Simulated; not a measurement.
PbI$_{2}$:
```
PbI2
1.0
    4.46727     0.00000     0.00000
   -2.23363     3.86877     0.00000
    0.00000     0.00000    34.00055
Pb I
5 10
Direct
  0.00000   0.00000   0.85300
  0.33333   0.66667   0.45282
  0.33333   0.66667   0.65249
  0.33333   0.66667   0.25317
  0.33333   0.66667   0.05350
  0.66667   0.33333   0.10835
  0.66667   0.33333   0.70730
  0.00000   0.00000   0.19835
  0.33333   0.66667   0.79818
  0.66667   0.33333   0.50765
  0.00000   0.00000   0.99869
  0.66667   0.33333   0.30800
  0.66667   0.33333   0.90783
  0.00000   0.00000   0.39800
  0.00000   0.00000   0.59766
```

Relaxed with LDA.

Q: Map the valence electron density (e/Å³), cut off at 0.9 on the plane through (0.000, 0.000, 0.853) spanned by u = [0, 0, 1] and v = [1, -1, 0] in lattice vectors, from plane-wave PAW LDA.

A: x is the fraction of u, y of v (the angle between them is 90°; rows are the nearest grid lines); atoms in the plane: Pb at (0.00, 0.00), Pb at (0.60, 0.33), Pb at (0.80, 0.33), Pb at (0.40, 0.33), Pb at (0.20, 0.33), I at (0.26, 0.67), I at (0.85, 0.67), I at (0.35, 0.00), I at (0.95, 0.33), I at (0.65, 0.67).
```
|9900199700001997000099700001996000000099|
|9900199600001995000099500001995000000099|
|9600099400000994000099400000994000000069|
|7210037200100372001047200100472001000027|
|1242012001420120014212001420120014200001|
|1274001002740010027401002730010027300001|
|0499000004990000049900004990000049900000|
|0699100006991000069900007991000079910000|
|0699100006991000069900007991000079910000|
|0599100005991000059900006991000069910000|
|0396000003960000039600003960000039600000|
|0142000012420000124200012420000124201200|
|0021000132210001322100132210001322102410|
|0000000394000003940000394000003930006930|
|0000000899000009990000999000009980019950|
|0000000999000009990000999000009990019960|
|0000000999000009990000999000009990019960|
|0000000696000006960000696000006950009940|
|1000001272000012720001272000012720004721|
|1000012231000122310012231000122310002421|
|7200037210000372100047210000472000000127|
|9600099500000994000099400000994000000069|
|9900199600001996000099500001995000000099|
|9900199700001997000099700001996000000099|
```
Scale: ten equal steps from 0.005 (start of '0') to 0.900 (end of '9'), in the order '0123456789'; x runs from 0.000 to 1.00, y from 0.000 (bottom) to 1.00 (top).

The density is the valence pseudo-density with augmentation charge, so density and ELF within about 1 Å of a nucleus are not all-electron values.

Space group P3m1. The workflow started from a Materials Project entry (that database holds measured and hypothetical structures alike); the Crystallography Open Database files this formula in space group No. 156, but the cells were not matched. It is not the phase usual at ambient conditions (space group No. 164). The LDA relaxation kept the symmetry of its start; whether a distortion lowers the energy is not shown. A crystal of weakly bound layers computed without a dispersion correction: the cell and the soft elastic constants depend strongly on that. Scalar-relativistic: spin–orbit coupling is off unless named, which matters more the heavier the elements.

Potentials: the later of the program's two PAW sets.
